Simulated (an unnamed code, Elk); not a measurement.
## Core-level binding energy of S in Tl2S

```xyz
3
Lattice="4.0500 0.0000 0.0000 -2.0250 3.5074 0.0000 0.0000 0.0000 6.0633" Properties=species:S:1:pos:R:3 pbc="T T T"
Tl    0.0000    2.3383    4.4008
Tl    2.0250    1.1691    1.6626
S     0.0000    0.0000    0.0000
```

The cell is entry 9012278 of the Crystallography Open Database, unrelaxed.

Computed with Elk 11.2.3 (with local patches); functional PBEsol, scalar-relativistic. Settings: a Γ-centred 6×6×4 k mesh, Fermi–Dirac smearing of 0.027 eV, R·Kmax = 7, lmax = 8, sphere radii Tl 2.88, S 2.26 bohr, no spin polarisation. Methods: all-electron APW+lo with Dirac cores.

Spin–orbit coupling is left out of the bands (the Dirac cores keep it), which matters for the heavy atoms. Elk's basis wasn't converged run by run.

Part or all of an electron is taken from a core state of atom 3 (S) and put into the lowest empty bands, so the cell stays neutral. The hole repeats at 4.0 Å and is shared by both spins, which makes its energy higher than that of a spin-polarised hole, most of all for deep s shells.

| hole | ground-state level below the Fermi level (eV) | ΔE per electron (eV) | level below the new Fermi level (eV) | valence charge drawn into the sphere (e) |
| --- | --- | --- | --- | --- |
| 0.25 in 2s | 205.00 | 208.01 | 210.67 | 0.274 |
| 0.50 in 2s | 205.00 | 210.61 | 215.92 | ? |
| 1.00 in 2s | 205.00 | 215.91 | 226.51 | ? |

(1) Fill in "valence charge drawn into the sphere (e)" for the row "1.00 in 2s".

(2) Give the missing entry: row "0.50 in 2s", column "valence charge drawn into the sphere (e)".

(3) Which two entries should agree by Slater's transition-state argument, and do they?

(4) What does the unnamed code give on PAW files with a hole dataset, in the same cell and mesh (cutoff 420 eV, files made under PBE, valence without spin)?

(5) Replace the atom by Cl (the equivalent core). How alike is the screening?

## Answers

(1) 1.058.

(2) 0.540.

(3) The level at half a hole and the energy of the whole hole: 215.92 against 215.91 eV, a difference of 0.01 eV. The whole hole costs 10.9 eV more than the depth of the ground-state level.

(4) 2s 214.81 eV. 

(5) The sphere gains 1.184 e over the ground state, against 1.058 e of valence charge with the whole hole.

Wall time with 3 atoms in the input: unnamed code, 5 s, on one thread of Arm Neoverse V2. The hosts were shared with other jobs. The unnamed code was a development build.
